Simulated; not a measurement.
A starting guess for GaAs:

```yaml
crystal:
  lattice:
    - [3.09379, 0.00000, 0.00000]
    - [0.00000, 3.09379, 0.00000]
    - [0.00000, 0.00000, 3.09379]
  atoms:
    - { symbol: Ga, position: [0.00000, 0.00000, 0.00000] }
    - { symbol: As, position: [0.50000, 0.50000, 0.50000] }
```

Task: What pressure does DFT-PBE with PAW potentials find here?

Result: 28.3 GPa.

Task: Cell and atoms are relaxed under the start's symmetry. What changes?

Result: The volume grows by 28.4 % and the energy changes by -295 meV/atom; space group Pm-3m. Structure at the end of this first relaxation, on a coarse k-mesh:
```yaml
crystal:
  lattice:
    - [3.36277, 0.00000, 0.00000]
    - [0.00000, 3.36277, 0.00000]
    - [0.00000, 0.00000, 3.36277]
  atoms:
    - { symbol: Ga, position: [0.00000, 0.00000, 0.00000] }
    - { symbol: As, position: [0.50000, 0.50000, 0.50000] }
```

A made-up cell: these elements were put on the sites of a structure type; neither database checked (COD, Materials Project) lists it. It is not the phase usual at ambient conditions (space group No. 216). Symmetry was held in the PBE relaxation; its stability against distortions is not shown here.

Potentials: the later of the program's two PAW sets.
